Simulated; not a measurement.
Formation energies at 0 K from the unnamed program at the r²SCAN level (PAW), against the elements in the same set-up, with no fitted corrections:

```json
[
 {"phase": "SiGe3, P-4m2 (Si on 1a, Ge on 2g, Ge on 1c)", "ΔH_f (eV/atom)": "0.008"},
 {"phase": "SiGe, I-4m2 (Pearson symbol tI20)", "ΔH_f (eV/atom)": "0.008"},
 {"phase": "Si3Ge, P-4m2 (Si on 2g, Si on 1a, Ge on 1c)", "ΔH_f (eV/atom)": "0.008"}
]
```

All three ordered phases lie about 8 meV/atom above the separate elements, so at 0 K none of them is stable against separation into Si and Ge. The mixing entropy of a disordered alloy is not counted here. The full set behind this holds at least three quarters of the ordered compounds of these elements in the selection from the Crystallography Open Database that was checked; others could change the result.

Typed or built starts, not in the databases checked: Si3Ge, P-4m2 (Si on 2g, Si on 1a, Ge on 1c); SiGe3, P-4m2 (Si on 1a, Ge on 2g, Ge on 1c); SiGe, I-4m2 (Pearson symbol tI20). All cells were relaxed under the symmetry of their starts (and spin orders); stability against distortions was not tested throughout. Scalar-relativistic: spin–orbit coupling is off unless named, which matters more the heavier the elements.

Potentials: the later of the program's two PAW sets.

Formation energies count from the lowest solids of the elements computed at the same level, not from gases.
